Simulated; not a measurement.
In$_{2}$OS$_{2}$:
```yaml
crystal:
  lattice:
    - [3.65572, 0.00000, 0.00000]
    - [-1.82786, 3.16595, 0.00000]
    - [0.00000, 0.00000, 38.00000]
  atoms:
    - { symbol: S, position: [0.33333, 0.66667, 0.42163] }
    - { symbol: In, position: [0.66667, 0.33333, 0.45506] }
    - { symbol: S, position: [0.66667, 0.33333, 0.51723] }
    - { symbol: In, position: [0.00000, 0.00000, 0.56149] }
    - { symbol: O, position: [0.33333, 0.66667, 0.57837] }
```
Free-standing layer in the xy plane with vacuum along z and no interaction between images.

Relaxed with r²SCAN+D4. Special points in fractions of this cell's reciprocal vectors: Γ (0.000, 0.000, 0.000); M (0.500, 0.000, 0.000); K (0.333, 0.333, 0.000).

**Question.** List the band energies nearest the valence-band maximum at these points for the unnamed program at the r²SCAN+D4 with spin–orbit coupling level (PAW).

**Answer.** In eV from the valence-band maximum; about four levels below and three above (degenerate sets whole), none deeper than 8.9 eV; points with the same levels are listed once.

```
k                    below                above
-  -----------------------  -------------------
Γ    -0.07 -0.07 0.00 0.00  0.98 0.98 2.85 2.85
M  -1.09 -1.09 -0.37 -0.37  2.63 2.63 2.84 2.84
K  -1.88 -1.88 -0.81 -0.79       3.02 3.11 3.62
```

Space group P3m1 (polar In2Se3 (zinc-blende-like, planes S-In-S-In-O)-type). The layer was typed in or built on a layer type; whether it exists free-standing was not checked. The r²SCAN+D4 relaxation kept the symmetry of its start; its stability against distortions is not shown here.

Potentials: the later of the program's two PAW sets.
